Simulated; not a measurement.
Property card for BaNbNO2

BaNbNO$_{2}$:
```xyz
5
Lattice="4.0855 0.0000 0.0000 0.0000 4.0855 0.0000 0.0000 0.0000 4.0881" Properties=species:S:1:pos:R:3 pbc="T T T"
Ba     0.0000     0.0000     0.0000
Nb     2.0428     2.0428     2.0441
N      2.0428     2.0428     0.0000
O      0.0000     2.0428     2.0441
O      2.0428     0.0000     2.0441
```

Space group P4/mmm (No. 123); conventional cell a = 4.0855 Å, b = 4.0855 Å, c = 4.0881 Å, α = 90.00°, β = 90.00°, γ = 90.00°.

Method: PBEsol (plane waves, PAW). The cell and atoms are relaxed at this level. Other levels are named where they apply.

### Cell and energy

Volume per atom: 13.65 Å³
Density: 6.72 g/cm³
Formation energy from the elements (no fitted shifts): -2.28 eV/atom

### Electronic structure

* **Electronic character**: no gap, with almost no states at the Fermi level (zero-gap or semimetallic)
* **Density of states at the Fermi level**: 0.01 states/eV per atom (mean over ±0.08 eV)
* **HSE06 gap on the PBEsol cell**: 1.00 eV (a hybrid on a coarse mesh can open a false gap in a semimetal)
* **Gap with spin–orbit coupling**: none (metallic)

### Mechanics

- Bulk modulus (Birch–Murnaghan fit) = 190 GPa
- Pressure derivative B′ = 4.5
- Elastic constants (relaxed ions, GPa) = C11 = 356, C12 = 105, C13 = 98.6, C33 = 403, C44 = 112, C66 = 112
- Mechanical stability = stable (all eigenvalues of C positive)
- Hill bulk and shear moduli = 191 and 121 GPa
- Young's modulus = 299 GPa
- Poisson's ratio = 0.24
- Debye temperature from the elastic constants = 585 K

### Phonons

Highest zone-centre frequency: 500 cm⁻¹
Zone-centre stability: unstable, softest mode 379i cm⁻¹

The first step of the workflow began from a Materials Project structure, measured or hypothetical; the Crystallography Open Database copy checked does not list it. With N and O taken as one species the cell has the higher symmetry Pm-3m, so it may be an ordered model of a mixed-site phase. Its standing as an ambient phase is unchecked. Symmetry was held in the PBEsol relaxation. The run is not spin-polarised. As this level gives no gap, shear constants depend on the k-mesh and smearing (Fermi–Dirac, 0.1 eV here). As this level gives no gap, phonon frequencies hold no LO–TO term and depend on the k-mesh and smearing (Fermi–Dirac, 0.1 eV here). The references are the lowest solids computed at this level, not always the standard phases (solids in place of the gases). Spin–orbit coupling is left out wherever it is not named.

Potentials: the later of the program's two PAW sets.
